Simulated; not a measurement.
AcTl3 in the AuCu3-type structure

Level of theory: DFT, PBEsol, scalar-relativistic, no spin polarisation; plane waves to 600 eV with PAW datasets, 6×6×6 k-mesh, Gaussian smearing of 0.05 eV. The datasets are the program's generated set soft_2.

```cif
data_structure
_symmetry_space_group_name_H-M 'Pm-3m'
_symmetry_Int_Tables_number 221
_cell_length_a 4.9098
_cell_length_b 4.9098
_cell_length_c 4.9098
_cell_angle_alpha 90.000
_cell_angle_beta 90.000
_cell_angle_gamma 90.000
_cell_volume 118.36
loop_
_atom_site_label
_atom_site_type_symbol
_atom_site_symmetry_multiplicity
_atom_site_Wyckoff_symbol
_atom_site_fract_x
_atom_site_fract_y
_atom_site_fract_z
_atom_site_occupancy
Ac1 Ac 1 a 0.00000 0.00000 0.00000 1
Tl1 Tl 3 c 0.00000 0.50000 0.50000 1
```

This is a trial structure made by placing the elements on a prototype's sites, so it needn't be the stable form.

The cell above was scaled in volume, its shape and atoms being fixed by the lattice's symmetry. Energies are counted from the cell above.

The cell is relaxed to zero pressure at this level.

```csv
V (Å³/atom),ΔE (meV/atom),P from the stress (GPa)
28.405,8.50,2.33
28.997,2.16,1.13
29.589,0.00,0.06
30.181,1.55,-0.88
30.773,6.38,-1.72
```

Q: Do the energies and the pressures agree? Compare −ΔE/ΔV between neighbouring points (1 meV/Å³ = 0.1602 GPa) with the mean of their pressures.

A: 
```
interval (Å³/atom)  −ΔE/ΔV (GPa)  mean P (GPa)
    28.41 to 29.00           1.7           1.7
    29.00 to 29.59           0.6           0.6
    29.59 to 30.18          -0.4          -0.4
    30.18 to 30.77          -1.3          -1.3
```
They differ by 0.01 GPa at most.

Q: What do the two routes give for V0, B0 and B0′?

A: A third-order Birch–Murnaghan fit of the energies: V0 = 29.63 Å³/atom, B0 = 50 GPa, B0′ = 5.1. A polynomial of P in ln V, with B = −dP/d ln V at P = 0: V0 = 29.63 Å³/atom, B0 = 50 GPa, B0′ = 5.1.

B0·V0 = 49.8 GPa × 29.63 Å³ = 9.21 eV/atom sets the scale: near the minimum ΔE ≈ ½ B0 V0 x², with x = V/V0 − 1, and a pressure of 0.5 GPa squeezes the volume by about 1 %. At the ends of the curve: x = −4.1 % predicts 7.8 meV/atom and the run gives 8.5; x = +3.9 % predicts 6.9 meV/atom and the run gives 6.4. The curve is steeper than the parabola on the compressed side and flatter on the expanded side: the bulk modulus rises with pressure.

These numbers lack spin–orbit coupling. The run is a metal.

Time and hardware: 5 of the runs behind this (PBEsol single point; inputs of 4 atoms) took 2.4 to 8.4 s of wall time each (median 2.6 s), on 4 threads (processor not recorded). The program was a development build.
